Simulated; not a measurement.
Si₂Mo: Mo-97 nuclear quadrupole resonance

Cell: a computed structure from the Materials Project (it need not be an observed phase), taken as it stands.

```
Si Mo
1.0
    -1.60213    1.60213    3.90810
     1.60213   -1.60213    3.90810
     1.60213    1.60213   -3.90810
Si Mo
2 1
Direct
  0.66457 0.66457 0.00000
  0.33543 0.33543 0.00000
  0.00000 0.00000 0.00000
```

Atoms are numbered from 1 in the order listed; like atoms form one site, named after its first atom.

All values are calculated (DFT, PBE, plane waves and PAW, scalar-relativistic, 420 eV cutoff, Γ-centred 13×13×13 k-points, Fermi–Dirac smearing 0.05 eV), not measured.

Mo-97: I = 5/2, Q = 255.0 mb (year-2017 value). Static lattice, zero field.

(1) The simulated lines lie at 6.23, 12.5 MHz. What are |C_Q|, η and |V_zz| at Mo?

## Answers

(1) For I = 5/2 and η = 0 the lines are 3|C_Q|/20 and twice that; η pulls their ratio below 2. Here |C_Q| = 41.5 MHz, η = 0.00 and |V_zz| = 6.74 × 10²¹ V/m². The calculation gives V_zz negative; the lines don't show the sign. The site has 10 Si at 2.61–2.62 Å.

An axis of threefold or higher order runs through Mo, so V_zz lies along it and η is zero.

At this cell the principal stresses reach 5 GPa in size with PBE, which can matter for small gradients. With no gap above 0.1 eV, as in a metal, the gradients can converge slowly in k. Without spin–orbit coupling (the program notes it for Mo) the gradients can shift by some per cent, and by up to a factor of two, as the program warns.

Run time: the run behind this (3 atoms in its input) took 11 s on one thread of Arm Neoverse V2, with a peak memory of 0.42 GiB. Launch command: `dft run input.yaml --threads 1 --pin off --max-ram 3072MiB --backend cpu --events-out ev --progress --plain --runs-dir out`. The host was shared, and the program was a development build.
